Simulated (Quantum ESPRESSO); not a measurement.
## Quadrupole interaction in BaAl₂O₄

```
Al2BaO4
1.0
    5.20974     0.00000     0.00000
   -2.60487     4.51177     0.00000
    0.00000     0.00000     8.91852
Ba Al O
2 4 8
Direct
  0.00000   0.00000   0.25000
  0.00000   0.00000   0.75000
  0.66667   0.33333   0.55444
  0.33333   0.66667   0.05444
  0.66667   0.33333   0.94556
  0.33333   0.66667   0.44556
  0.35536   0.00000   0.50000
  0.35536   0.35536   0.00000
  0.00000   0.35536   0.50000
  0.64464   0.00000   0.00000
  0.64464   0.64464   0.50000
  0.00000   0.64464   0.00000
  0.66667   0.33333   0.75000
  0.33333   0.66667   0.25000
```
The cell comes from the Materials Project (a computed structure). It is BaAl2O4 in P6₃22; whether this form has been observed was not checked. Stability against distortions was not tested. Forces on the atoms reach 0.31 eV/Å at this level.

Principal values are ordered |Vxx| ≤ |Vyy| ≤ |Vzz|, η = (Vxx − Vyy)/Vzz, and C_Q = eQVzz/h is given by its size. Cores are frozen. Against all-electron runs on small test molecules, this scheme's |Vzz| missed by −7 % on Al, −2 to +6 % on O. Ba had no test against all-electron runs. Spin–orbit coupling is left out, a limit on Ba.

Quadrupole moments taken as inputs (sizes, barn, from the tables of PySCF and pymatgen): ¹³⁷Ba 0.245, ²⁷Al 0.1466, ¹⁷O 0.0256.

What do the calculations give at each independent site (field gradients by PBE PAW (JTH datasets; density from pw.x of a modified build of Quantum ESPRESSO, gradients reconstructed from it by a script), 22.5 Ha, k-mesh 5×5×3 through Γ)?


```csv
site,site symmetry,Vzz (a.u.),η_Q,∣C_Q∣ (MHz)
"Ba (atoms 1, 2)",32,-1.268,0.00,73.0 (¹³⁷Ba)
"Al (atoms 3, 4, 5, 6)",3,0.076,0.00,2.63 (²⁷Al)
"O1 (atoms 7, 8, 9, 10, 11, 12)",2,0.264,0.17,1.59 (¹⁷O)
"O2 (atoms 13, 14)",32,0.238,0.00,1.43 (¹⁷O)
```
